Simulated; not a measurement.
# Sensitivity of the gradients in PbS with Te replacing S to the input

Cell: a supercell of PbS (rock salt type, Fm-3m) built from an entry of the Crystallography Open Database (COD) (the entry's cell lengths or inner coordinates differ somewhat from later room-temperature determinations), with all atoms left at the host's positions.

Space group Fm-3m (No. 225); a = 17.7945 Å.

```csv
site,Wyckoff,site symmetry,x,y,z
Pb1,32f,.3m,0.3333,0.8333,0.8333
Pb2,24e,4m.m,0.5000,0.0000,0.8333
Pb6,48h,m.m2,0.8333,0.1667,0.0000
Pb27,4a,m-3m,0.0000,0.5000,0.5000
Te,4b,m-3m,0.5000,0.0000,0.0000
S29,48i,m.m2,0.6667,0.1667,0.0000
S32,32f,.3m,0.8333,0.1667,0.1667
S42,24e,4m.m,0.0000,0.5000,0.3333
```

One atom of each set is listed; the run and its k-mesh use a cell of 54 atoms with edges of 12.58, 12.58, 12.58 Å.

Reference run. Method: Kohn–Sham DFT, PBE, plane waves and PAW, scalar-relativistic, 420 eV cutoff, Γ-centred 2×2×2 k-points, Fermi–Dirac smearing 0.01 eV.

Q: The input is changed as follows: `scf.occupations.width`: 0.01 → not typed; `scf.occupations.method`: fermi_dirac → tetrahedron_uncorrected; `total_charge`: not typed → 1; `scf.mixing.algorithm`: not typed → broyden; `scf.mixing.beta`: not typed → 0.2; `scf.mixing.ndim`: not typed → 16. What happens to V_zz (10²¹ V/m²) and η?

A: 

```tsv
site	V_zz reference	η reference	V_zz changed	η changed
Pb1	-0.052	0.00	-0.040	0.00
Pb2	-12.22	0.00	-11.80	0.00
Pb6	0.21	0.18	-0.071	0.21
Te	0.00	–	0.00	–
S29	0.26	0.19	-0.26	0.93
S32	-0.021	0.00	-0.061	0.00
S42	-0.29	0.00	-0.017	0.00
```

The largest change of V_zz along a kept axis is on Pb2, from -12.22 to -11.80. In per cent, |V_zz| changes by -3 on Pb (all sites that start above 2). V_zz changes sign on Pb6 (same axis). On S29 the largest principal value lies along another axis in the second run, so the two V_zz can't be compared directly. Other sites without a gradient aren't listed. The changed cell holds a charge of +1 on a uniform background, so it isn't the same centre. It has an odd number of electrons and no spin polarisation, so the extra carrier is shared by both spins and spread out, where a real one carries spin and can localise. The gap no longer holds the Fermi energy in the changed run, so its gradients also hang on the k-mesh and the smearing. SCF iterations: 7 and 14. New warnings: band table not solved further.

On the reference run: The defect repeats with the cell of 54 atoms, so it feels its images: sites between two images don't show the values beside a lone defect, and zeros or small values of η there can come from the images' arrangement. Spin–orbit coupling is left out, which by the program's warning shifts gradients at and beside heavy atoms such as Pb by some per cent, and by up to a factor of two. With a gap of 0.3 eV on this mesh, small gradients can still move by 0.1 × 10²¹ V/m² or more as the k-mesh gets denser. The neighbours have not yet relaxed around the defect (largest force 1.1 eV/Å), so a real crystal will differ.

Run times: of two timed runs behind this (inputs of 54 atoms), the shorter needed 57 s of wall time and the longer 73 s, on 4 threads of Arm Neoverse V2. Launch command: `dft run input.yaml --threads 4 --pin off --max-ram 8192MiB --backend cpu --events-out ev --progress --plain --runs-dir out`. The machines were shared, and the program was a development build.
